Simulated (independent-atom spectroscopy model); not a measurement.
**X-ray reflectivity of CoSi₂ / Al / Si**

Simulated: specular X-ray reflectivity by Parratt recursion with Névot-Croce roughness and Henke factors; no beam divergence or background; θ is the grazing angle of incidence, not 2θ. Photon energy 10000 eV; layers from the top.

```
layer  density (g/cm³)  thickness (nm)  roughness of its top (nm)
CoSi₂             4.23            6.48                       0.88
   Al              2.5            5.76                       0.58
   Si             2.33       substrate                       0.97
```

(θ (°), log₁₀ R): (0.100, -0.02), (0.150, -0.04), (0.200, -0.38), (0.250, -0.76), (0.300, -1.10), (0.350, -1.43), (0.400, -1.79), (0.450, -2.18), (0.500, -2.64), (0.550, -3.22), (0.600, -3.77), (0.650, -3.72), (0.700, -3.56), (0.750, -3.51), (0.800, -3.57), (0.850, -3.71), (0.900, -3.90), (0.950, -4.18), (1.000, -4.54), (1.050, -5.08), (1.100, -6.09), (1.150, -6.47), (1.200, -5.63), (1.250, -5.39), (1.300, -5.34), (1.350, -5.39), (1.400, -5.53), (1.450, -5.73), (1.500, -6.00), (1.550, -6.34), (1.600, -6.73), (1.650, -7.02), (1.700, -7.06), (1.750, -6.99), (1.800, -6.97), (1.850, -7.00), (1.900, -7.10), (1.950, -7.24), (2.000, -7.42), (2.050, -7.62), (2.100, -7.82), (2.150, -8.01), (2.200, -8.16), (2.250, -8.28), (2.300, -8.39), (2.350, -8.50), (2.400, -8.62), (2.450, -8.76), (2.500, -8.91)

The reflectivity stays below one half from 0.2° on. Away from its ends the grid shows 3 minima deeper than 0.02 in log₁₀ R, and log₁₀ R is -8.9 at 2.5°.
